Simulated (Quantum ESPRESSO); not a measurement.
Field gradients of MgS from the PAW reconstruction of the field gradient on a scalar-relativistic PBE ground state (a modified build of Quantum ESPRESSO, JTH datasets), 20 Ha, k-mesh 6×6×4 through Γ:

```
CELL_PARAMETERS angstrom
      4.03462     0.00000     0.00000
     -2.01731     3.49408     0.00000
      0.00000     0.00000     6.43229
ATOMIC_POSITIONS crystal
  Mg 0.66667 0.33333 0.49575
  Mg 0.33333 0.66667 0.99575
  S  0.33333 0.66667 0.37924
  S  0.66667 0.33333 0.87924
```
The geometry is a computed Materials Project entry, not a measured one. It is MgS in P6₃mc; whether this form has been observed was not checked. Stability against distortions was not tested.

Vzz is the sum of three terms, each taken along its main axis: the smooth valence density, the ions (nucleus and frozen core) with the augmentation charges of all other spheres, and the all-electron minus smooth density in the atom's own sphere. The split hangs on the datasets.  Cores are frozen. Against all-electron runs on small test molecules, this scheme's |Vzz| missed by −3 % on S. Mg had no test against all-electron runs.

| site | smooth valence density | ions and other spheres | own sphere | Vzz (a.u.) |
|---|---|---|---|---|
| Mg (atoms 1, 2) | 0.006 | -0.004 | ? | ? |
| S (atoms 3, 4) | 0.000 | 0.000 | ? | ? |

Q: Fill in the missing entries.

A: 
- Mg (atoms 1, 2), own sphere: 0.026
- Mg (atoms 1, 2), Vzz (a.u.): 0.028
- S (atoms 3, 4), own sphere: -0.020
- S (atoms 3, 4), Vzz (a.u.): -0.020
